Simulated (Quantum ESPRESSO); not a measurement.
Field gradients of Ca(BH4)2 from PBE PAW (JTH datasets; density from pw.x of a modified build of Quantum ESPRESSO, gradients reconstructed from it by a script), 30 Ha, k-mesh 3×3×5 through Γ:

```
CELL_PARAMETERS angstrom
      6.99263     0.00000     0.00000
      0.00000     6.99263     0.00000
      0.00000     0.00000     4.35050
ATOMIC_POSITIONS crystal
  Ca 0.50000 0.00000 0.24711
  Ca 0.00000 0.50000 0.75289
  B  0.20006 0.31487 0.25281
  B  0.31487 0.79994 0.74719
  B  0.79994 0.68513 0.25281
  B  0.68513 0.20006 0.74719
  H  0.37446 0.30242 0.24003
  H  0.30242 0.62554 0.75997
  H  0.62554 0.69758 0.24003
  H  0.69758 0.37446 0.75997
  H  0.13801 0.23830 0.48510
  H  0.23830 0.86199 0.51490
  H  0.86199 0.76170 0.48510
  H  0.76170 0.13801 0.51490
  H  0.17082 0.48840 0.25456
  H  0.48840 0.82918 0.74544
  H  0.82918 0.51160 0.25456
  H  0.51160 0.17082 0.74544
  H  0.12506 0.23763 0.03106
  H  0.23763 0.87494 0.96894
  H  0.87494 0.76237 0.03106
  H  0.76237 0.12506 0.96894
```
The cell comes from the Materials Project (a computed structure). It is Ca(BH4)2 in P-4; whether this form has been observed was not checked. Stability against distortions was not tested.

Vzz is the sum of three terms, each taken along its main axis: the smooth valence density, the ions (nucleus and frozen core) with the augmentation charges of all other spheres, and the all-electron minus smooth density in the atom's own sphere. The split hangs on the datasets.  Cores are frozen. Against all-electron runs on small test molecules, this scheme's |Vzz| missed by +19 % on B, −3 to +1 % on H. Ca had no test against all-electron runs.

```tsv
site	smooth valence density	ions and other spheres	own sphere	Vzz (a.u.)
Ca (atoms 1, 2)	0.044	-0.041	___	___
B (atoms 3, 4, 5, 6)	-0.081	0.094	___	___
H1 (atoms 7, 8, 9, 10)	-0.337	0.526	___	___
H2 (atoms 11, 12, 13, 14)	-0.255	0.434	___	___
H3 (atoms 15, 16, 17, 18)	-0.199	0.370	___	___
H4 (atoms 19, 20, 21, 22)	-0.254	0.434	___	___
```

Task: What belongs in the gaps?

Result: 
- Ca (atoms 1, 2), own sphere: 0.132
- Ca (atoms 1, 2), Vzz (a.u.): 0.135
- B (atoms 3, 4, 5, 6), own sphere: 0.011
- B (atoms 3, 4, 5, 6), Vzz (a.u.): 0.024
- H1 (atoms 7, 8, 9, 10), own sphere: -0.001
- H1 (atoms 7, 8, 9, 10), Vzz (a.u.): 0.188
- H2 (atoms 11, 12, 13, 14), own sphere: -0.001
- H2 (atoms 11, 12, 13, 14), Vzz (a.u.): 0.179
- H3 (atoms 15, 16, 17, 18), own sphere: -0.001
- H3 (atoms 15, 16, 17, 18), Vzz (a.u.): 0.170
- H4 (atoms 19, 20, 21, 22), own sphere: -0.001
- H4 (atoms 19, 20, 21, 22), Vzz (a.u.): 0.179
